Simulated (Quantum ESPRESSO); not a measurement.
```
CELL_PARAMETERS angstrom
      0.00000     3.80429     3.80429
      3.80429     0.00000     3.80429
      3.80429     3.80429     0.00000
ATOMIC_POSITIONS crystal
  K  0.25000 0.25000 0.25000
  K  0.75000 0.75000 0.75000
  Se 0.00000 0.00000 0.00000
```

Cell and atoms were relaxed with PBEsol from Materials Project entry mp-8426, within its symmetry.

Q: What does norm-conserving PBE (stringent potentials; Quantum ESPRESSO, 104 Ry, without SOC) give for the electronic structure near the Fermi level?

A: The PBE gap is indirect, 2.22 eV, from X to Γ; the smallest direct gap is 2.38 eV. Another valence extremum on the path lies within 0.02 eV, too close to call. Spin-orbit splittings are left out.
